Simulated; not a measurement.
Given:

TaP (space group I4_1md)

```
TaP
1.0
   -1.65499     1.65499     5.63625
    1.65499    -1.65499     5.63625
    1.65499     1.65499    -5.63625
Ta P
2 2
Cartesian
  0.00000   1.65499   5.62896
  0.00000   0.00000   2.81083
  1.65499   0.00000   4.69665
  0.00000   0.00000   7.51477
```

This relaxed cell (volume V₀) is scaled evenly in all directions, its shape held. The atoms relax within the cell's symmetry.

Level of theory: PBEsol (plane waves to 420 eV, PAW, scalar-relativistic). k mesh 20×20×20 (Γ-centred), Fermi-Dirac smearing 0.05 eV. The energy includes the smearing's −TS. Compression counts positive. With the shape held, the modulus is that of even scaling; a crystal free to change shape is softer. At this level the bands of TaP touch or barely overlap. Spin-orbit coupling is left out, though Ta is heavy. TaP is run without spin polarisation. TaP was relaxed with its symmetry unable to fall. This structure of TaP comes from the Materials Project and wasn't matched to a measured cell, so whether it has been observed is unchecked. ΔE is measured from the relaxed starting cell.

The scan covers V/V₀ from 0.940 to 1.060 in 9 points.

Q: What bulk modulus at fixed cell shape B₀ follows from a third-order Birch-Murnaghan fit?

A: 221 GPa.

Q: What is the fitted pressure derivative B₀′?

A: 4.2.

(A scan under strain: stresses follow from slopes of the energy per volume, elastic moduli from its curvatures.)
